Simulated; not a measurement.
**How much do the gradients of Bi2S3 depend on the method?**

Cell: an entry of the Crystallography Open Database (COD) whose atoms were relaxed with PBE, the cell held.

```cif
data_Bi2S3
_symmetry_space_group_name_H-M 'Pnma'
_symmetry_Int_Tables_number 62
_cell_length_a 11.3190
_cell_length_b 3.9920
_cell_length_c 11.1700
_cell_angle_alpha 90.000
_cell_angle_beta 90.000
_cell_angle_gamma 90.000
loop_
_atom_site_label
_atom_site_type_symbol
_atom_site_symmetry_multiplicity
_atom_site_Wyckoff_symbol
_atom_site_fract_x
_atom_site_fract_y
_atom_site_fract_z
Bi1 Bi 4 c 0.3383 0.2500 0.4682
Bi5 Bi 4 c 0.4870 0.7500 0.1751
S9 S 4 c 0.2841 0.7500 0.3075
S13 S 4 c 0.3779 0.2500 0.0564
S17 S 4 c 0.5499 0.2500 0.3708
```

One atom of each set is listed.

First run. Level of theory: DFT, PBE, plane waves and PAW, scalar-relativistic, 420 eV cutoff, Γ-centred 3×7×3 k-points, Fermi–Dirac smearing 0.02 eV.

```json
{"site": "Bi1", "V_zz (10²¹ V/m²)": "-19.20", "η": "0.08"}
{"site": "Bi5", "V_zz (10²¹ V/m²)": "-7.55", "η": "0.99"}
{"site": "S9", "V_zz (10²¹ V/m²)": "-2.59", "η": "0.33"}
{"site": "S13", "V_zz (10²¹ V/m²)": "-8.84", "η": "0.16"}
{"site": "S17", "V_zz (10²¹ V/m²)": "4.14", "η": "0.94"}
```

Second run. The same atoms and settings, except that the functional is r2SCAN and the cutoff is 500 eV.

Question: What does the second run give?

Answer: 

```json
{"site": "Bi1", "V_zz": "-21.9", "η": "0.08", "change of V_zz": "-2.69"}
{"site": "Bi5", "V_zz": "8.77", "η": "0.98", "change of V_zz": "–"}
{"site": "S9", "V_zz": "-2.75", "η": "0.20", "change of V_zz": "-0.16"}
{"site": "S13", "V_zz": "-8.93", "η": "0.18", "change of V_zz": "-0.09"}
{"site": "S17", "V_zz": "4.51", "η": "0.84", "change of V_zz": "+0.37"}
```

The largest change of V_zz along a kept axis is on Bi1, from -19.20 to -21.9. In per cent, |V_zz| changes by +14 on Bi, +1 to +9 on S (all sites that start above 0.5, bar those whose gradient vanishes or changes sign or whose main axis turns by over 40°). On Bi5 the largest principal value lies along another axis in the second run, so the two V_zz can't be compared directly.

Spin–orbit coupling is left out, which by the program's warning shifts gradients at and beside heavy atoms such as Bi by some per cent, and by up to a factor of two.

Of two timed runs behind this (inputs of 20 atoms), the shorter took 2.1 min of wall time and the longer 2.9 min, on 2 threads of Intel Xeon at 2.5 GHz (Skylake/Cascade Lake). Launch command: `dft run input.yaml --threads 2 --pin off --max-ram 5120MiB --backend cpu --events-out ev --progress --plain --runs-dir out`. The hosts were shared with other jobs. The program was a development build.
